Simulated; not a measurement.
ZrMnF₆:
```
CELL_PARAMETERS angstrom
      0.00000     4.12703     4.12703
      4.12703     0.00000     4.12703
      4.12703     4.12703     0.00000
ATOMIC_POSITIONS crystal
  Zr 0.50000 0.50000 0.50000
  Mn 0.00000 0.00000 0.00000
  F  0.74335 0.25665 0.25665
  F  0.25665 0.74335 0.74335
  F  0.25665 0.74335 0.25665
  F  0.74335 0.25665 0.74335
  F  0.25665 0.25665 0.74335
  F  0.74335 0.74335 0.25665
```
The run is spin-polarised; directions of the spins, atom by atom: 0 ↑ 0 0 0 0 0 0.

Relaxed with HSE06. Special points in fractions of this cell's reciprocal vectors: Γ (0.000, 0.000, 0.000); X (0.500, 0.000, 0.500); U (0.625, 0.250, 0.625); K (0.375, 0.375, 0.750); L (0.500, 0.500, 0.500); W (0.500, 0.250, 0.750).

Q: List the band energies nearest the valence-band maximum at these points for HSE06 in a plane-wave PAW code.

A: In eV from the valence-band maximum; about four levels below and three above (degenerate sets whole), none deeper than 8.9 eV; points with the same levels are listed once.

```tsv
k	below	above
Γ ↑	-1.37 -1.37 -1.37 -0.50 -0.50	6.08 6.11 6.11 6.11
X ↑	-1.13 -1.13 -0.50 -0.32	6.11 6.20 6.20
U ↑	-1.15 -1.15 -0.29 -0.24	6.11 6.16 6.18
L ↑	-1.20 -1.20 0.00 0.00	6.04 6.12 6.12
W ↑	-1.22 -1.22 -1.13 -0.37 -0.17	6.13 6.13 6.20
Γ ↓	-3.86 -3.86 -3.86 -3.31 -3.31 -3.31	5.74 5.74 5.74
X ↓	-3.97 -3.85 -3.85 -3.32	5.78 6.23 6.23
U ↓	-3.84 -3.82 -3.71 -3.41	5.94 6.18 6.21
L ↓	-3.68 -3.62 -3.62 -3.52	6.08 6.16 6.16
W ↓	-4.01 -4.01 -3.99 -3.52 -3.52	6.06 6.06 6.23
```

Space group Fm-3m. The first step of the workflow began from a Materials Project structure, measured or hypothetical; the Crystallography Open Database copy checked does not list it. Whether it is the stable phase at ambient conditions was not checked. The HSE06 relaxation kept the symmetry of its start; whether a distortion lowers the energy is not shown. Magnetic state: ferromagnetic, not a proven ground state. With r²SCAN on coarse meshes, two antiferromagnetic orders came out lower by less than 1 meV per atom, which was taken as a tie, and ferromagnetic order was kept. Other orbital occupations within this spin state were not tried. The hybrid was solved on a coarse mesh, the path and, where they were found, the r²SCAN edge points; its band edges are the extreme levels among these. Scalar-relativistic: spin–orbit coupling is off unless named, which matters more the heavier the elements.

Potentials: the later of the program's two PAW sets.
